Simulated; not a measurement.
Consider the following.

CdIn₂Te₄:
```cif
data_Cd2In4Te8
_chemical_formula_sum 'Cd2 In4 Te8'
_space_group_name_H-M_alt 'I-4'
_space_group_IT_number 82
_space_group_name_Hall 'I -4'
_cell_length_a 6.36201
_cell_length_b 6.36201
_cell_length_c 12.58160
_cell_angle_alpha 90.000
_cell_angle_beta 90.000
_cell_angle_gamma 90.000
loop_
_atom_site_label
_atom_site_type_symbol
_atom_site_symmetry_multiplicity
_atom_site_Wyckoff_symbol
_atom_site_fract_x
_atom_site_fract_y
_atom_site_fract_z
_atom_site_occupancy
Cd1 Cd 2 a 0.00000 0.00000 0.00000 1
In1 In 2 b 0.00000 0.00000 0.50000 1
In2 In 2 d 0.50000 0.00000 0.25000 1
Te1 Te 8 g 0.22724 0.26789 0.36385 1
```
(The calculation used a cell of 7 atoms; values per cell refer to that cell.)

This is the r²SCAN-relaxed structure.

All from plane-wave PAW r²SCAN, unless another level is named. Estimate the formation energy from the elements (no fitted shifts).

-0.51 eV/atom.

Next, the band gap?

1.35 eV (direct).

Next, the valence-band maximum?

at Γ.

The first step of the workflow began from a Materials Project structure, measured or hypothetical; the Crystallography Open Database files this formula in space group No. 82, but the cells were not matched. Whether it is the stable phase at ambient conditions was not checked. The cell was relaxed with r²SCAN under the symmetry of its start; its stability against distortions is not shown here. The references are the lowest solids computed at this level, not always the standard phases. Spin–orbit coupling is left out wherever it is not named.

Potentials: the earlier of the program's two PAW sets.
